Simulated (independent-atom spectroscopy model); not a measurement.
Angle-resolved photoemission from 0.93 nm CoSi₂ on InP

Simulated: angle-resolved photoelectron peak ratio of a uniform film on a substrate, with effective attenuation lengths from TPP-2M inelastic mean free paths (nominal band gaps) corrected for elastic scattering by the single-scattering albedo, Dirac-Hartree-Slater cross sections, magic-angle geometry in the dipole approximation. Angles are from the surface normal. Film CoSi₂ (4.72 g/cm³) on InP (4.81 g/cm³), photon energy 9251.7 eV, peaks Co 1s (film) and In 2p3/2 (substrate).

Attenuation lengths: 2.41 nm for the film peak in the film, 7.37 nm for the substrate peak in the film and 8.48 nm in the substrate.

The ratio is R = R∞·[1 − exp(−d/(L_f cos θ))]/exp(−d/(L_s cos θ)), with L_f and L_s the first two lengths and R∞ = 0.6252 the ratio of the bulk signals, which holds the third.

```
emission angle (°)  film/substrate ratio
                 0                 0.227
                10                 0.231
                20                 0.241
                30                 0.260
                40                 0.292
                45                 0.314
                50                 0.344
                55                 0.382
```
